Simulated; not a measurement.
**Fitting the PBEsol energy curve of LaAg**

It takes space group Pm-3m (No. 221, cubic). Conventional cell: a = 3.760 Å, b = 3.760 Å, c = 3.760 Å, α = 90.00°, β = 90.00°, γ = 90.00°. La (site symmetry m-3m) is surrounded by 8 Ag at 3.26 Å. Ag (site symmetry m-3m) has 8 La at 3.26 Å as nearest neighbours.

The cell was scaled at fixed shape and fractions and run with an electronic-structure code, built-in PAW, cutoff 420 eV; PBEsol, k mesh 7 × 7 × 7 on the cell of 2 atoms, fermi-dirac occupations of 0.05 eV, no spin polarisation, no spin-orbit coupling. The potentials were made for PBE. Energies are those that the program minimises, any entropy of the smearing included. For a metal such a mesh isn't converged to the digits shown.

```tsv
V (Å³/atom)	energy over the lowest row (meV/atom)
24.9840	14.854
25.5155	?
26.0471	0.646
26.5787	0.000
27.1103	3.087
27.6418	9.524
28.1734	18.968
```

Question: Fit the third-order Birch-Murnaghan form, give V0, B0 and B′, and predict the energy left open.

Answer: With y = (V0/V)^(2/3), E = E0 + (9 V0 B0/16) [(y - 1)³ B′ + (y - 1)² (6 - 4y)]. Least squares through the rows shown give V0 = 26.3982 Å³/atom, E0 = -0.218 meV, B0 = 57.82 GPa (1 eV/Å³ = 160.218 GPa) and B′ = 4.33, with a largest miss of 0.003 meV. At V = 25.5155 the form with these constants gives 5.439 meV; the run gave 5.439 meV an atom. Other set-ups at this level, from all their volumes (Å³/atom, GPa): unnamed code, all-electron LAPW, scalar-relativistic: V0 26.404, B0 57.8.

Run times: of two timed runs behind this (PBEsol equation of state; inputs of 2 atoms), the shorter needed 8.8 s of wall time and the longer 22 s, on 2 threads of Arm Neoverse V1 or Intel Xeon 6975P-C (Granite Rapids). The hosts were shared with other jobs. The program was a development build.
